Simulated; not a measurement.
ScSi (CsCl type), relaxed with PBEsol (plane waves, PAW): a = 3.2822 Å, b = 3.2822 Å, c = 3.2822 Å, α = 90.00°, β = 90.00°, γ = 90.00°.

- ΔH_f (eV/atom): -0.48
- B₀ by P(V) fit (GPa): 91.7

The same phase is relaxed and computed with r²SCAN in the same code. What are the cell and these values now?

a = b = c = 3.3216 Å, α = β = γ = 90.00°.

ΔH_f (eV/atom): -0.39
B₀ by P(V) fit (GPa): 87.8

Constructed cells (a structure type filled with these elements, in neither database checked): ScSi, CsCl type. Unstable at this level: ScSi, CsCl type with PBEsol; ScSi, CsCl type with r²SCAN. All cells were relaxed under the symmetry of their starts (and spin orders); stability against distortions was not tested throughout. Rows with no word on spin ran without spin polarisation.

Potentials: the earlier of the program's two PAW sets. The files were generated under PBE; for other functionals the program regenerates the frozen cores, and for LDA and PBEsol the local potential too.

The program is a plane-wave DFT code.

Formation energies count from the lowest solids of the elements computed at the same level, not from gases.
